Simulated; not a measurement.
A generated cell, not matched to a known phase here, of TiNi2: Fddd, origin choice 1 (No. 70), oF24; a = 4.542 Å, b = 7.583 Å, c = 8.449 Å, α = 90.00°, β = 90.00°, γ = 90.00°; Ni 16f (0.000, 0.335, 0.000); Ti 8a (0.000, 0.000, 0.000). Calculation: r2SCAN (plane waves to 500 eV, PAW, scalar-relativistic). Element references, the lowest calculated here: Ni (Fm-3m, ferromagnetic), Ti (P6/mmm, not the ambient form).

Total energies (eV/atom, σ → 0; comparable only within this code, potentials and settings):

```json
[
 {"phase": "TiNi2 (Fddd)", "E (eV/atom)": "-4732.065"},
 {"phase": "Ni (Fm-3m)", "E (eV/atom)": "-5845.291"},
 {"phase": "Ti (P6/mmm)", "E (eV/atom)": "-2504.386"}
]
```

Question: What is the formation energy of this Fddd form of TiNi2 from the elements?

Answer: E_f = -4732.065 − [1 × (-2504.386) + 2 × (-5845.291)] / 3 = -0.41 eV/atom (-1.2 eV per formula unit).

A lower structure of this composition may exist, and whether it forms at all is not checked here.

Static energies, no anion corrections, no zero-point energy. Values are rounded to 0.01 eV/atom. Not shown to be the ambient phase of their composition (a lower form may be missing, and a cell relaxed within its start's symmetry can be a saddle point): TiNi2 (Fddd). The compounds carry no spin polarisation. A magnetic state may lie lower.
